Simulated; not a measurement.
**Question.** Si in space group Ia-3 (No. 206; Si on 16c) is relaxed with r²SCAN in a plane-wave PAW code. What lattice parameters of the conventional cell result?

**Answer.** a = 6.647 Å.

**Question.** Give the free coordinates with the occupied sites.

**Answer.** In one choice of origin and axes:

```tsv
atom	site	symmetry	x	y	z
Si	16c	.3.	0.1007	0.1007	0.1007
```

**Question.** Is it a metal or does it have a gap at this level?

**Answer.** No gap at this level.

The workflow started from an entry of the Crystallography Open Database (COD), which files this formula under 3 space groups. It is not the phase usual at ambient conditions (space group No. 227). Symmetry was held in the r²SCAN relaxation; its stability against distortions is not shown here.

Potentials: the later of the program's two PAW sets.
